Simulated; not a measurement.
**Is this Mg2ZnS3 stable against decomposition?**

Method: DFT PBE, scalar-relativistic, plane waves, PAW. All cells share a 420 eV cutoff and Γ-centred k meshes spaced about 0.3 Å⁻¹ or finer (0.25 for metals, 2π included). No spin polarisation.

The zero of energy is the elements' standard structures at the same level; no fitted shifts are applied.

All energies are static (0 K, no zero-point motion). The reference form of S is held partly by dispersion forces, which this level lacks.

The competitors are the elements and 17 reference phases of this chemical system (from databases or known types, among them Mg15Zn, Mg2Zn, Mg2Zn11, Mg3Zn, Mg5Zn, MgS, MgS2, MgS3), relaxed at the same level; some compounds that the part of the Crystallography Open Database at hand lists (Mg21Zn25, Mg4Zn7) aren't among them, so the margin is a lower bound.

The candidate was reached from: a cell proposed by chemical analogy.

```cif
data_structure
_symmetry_space_group_name_H-M 'Cmc2_1'
_symmetry_Int_Tables_number 36
_cell_length_a 11.9554
_cell_length_b 6.9007
_cell_length_c 6.4342
_cell_angle_alpha 90.000
_cell_angle_beta 90.000
_cell_angle_gamma 90.000
_cell_volume 530.82
loop_
_atom_site_label
_atom_site_type_symbol
_atom_site_symmetry_multiplicity
_atom_site_Wyckoff_symbol
_atom_site_fract_x
_atom_site_fract_y
_atom_site_fract_z
_atom_site_occupancy
Mg1 Mg 8 b 0.83492 0.66866 0.50374 1
Zn1 Zn 4 a 0.00000 0.16336 0.50484 1
S1 S 4 a 0.00000 0.84415 0.37303 1
S2 S 8 b 0.83844 0.32846 0.38732 1
```

Task: Is it stable, and against what?

Result: Not stable. Its formation energy is -1.226 eV/atom. The lowest competing mixture at this composition is this:

```json
{"phase": "MgS", "space group": "Fm-3m (No. 225)", "source": "textbook type", "share of atoms": "0.6667", "ΔE_f (eV/atom)": "-1.444"}
{"phase": "ZnS", "space group": "F-43m (No. 216)", "source": "COD", "share of atoms": "0.3333", "ΔE_f (eV/atom)": "-0.822"}
```

The mixture lies at -1.237 eV/atom, and the candidate lies at least 11 meV/atom above it. The candidate matches no cell in the subsets of the Crystallography Open Database and the Materials Project at hand. Phonons aren't part of this comparison.
